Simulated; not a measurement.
Mo2Cl2N:
```xyz
5
Lattice="3.1222 0.0000 0.0000 -1.5611 2.7039 0.0000 0.0000 0.0000 38.0000" Properties=species:S:1:pos:R:3 pbc="T T F"
Cl     0.0000     0.0000    16.0245
Mo     1.5611     0.9013    17.8762
N      0.0000     0.0000    19.0000
Mo     0.0000     1.8026    20.1238
Cl     0.0000     0.0000    21.9755
```
The layer is periodic in x and y and isolated along z.

Relaxed with r²SCAN+D4. Special points in fractions of this cell's reciprocal vectors: Γ (0.000, 0.000, 0.000); M (0.500, 0.000, 0.000); K (0.333, 0.333, 0.000).

List the band energies nearest the Fermi level at these points for r²SCAN+D4 with spin–orbit coupling in a plane-wave PAW code.

In eV from the Fermi level; about four levels below and three above (degenerate sets whole), none deeper than 8.9 eV; points with the same levels are listed once.

```csv
k,below,above
Γ,-0.80 -0.80 -0.74 -0.74,0.36 0.36 0.98 0.98
M,-3.98 -3.98 -0.16 -0.16,0.38 0.38 0.53 0.53
K,-2.38 -2.38 -2.29 -2.29,0.14 0.14 0.28 0.28
```

Space group P-3m1 (M2XT2 MXene (hcp sites)-type). The layer was typed in or built on a layer type; whether it exists free-standing was not checked. The cell was relaxed with r²SCAN+D4 under the symmetry of its start; its stability against distortions is not shown here. The workflow began spin-polarised and lost its moments.

Potentials: the later of the program's two PAW sets.
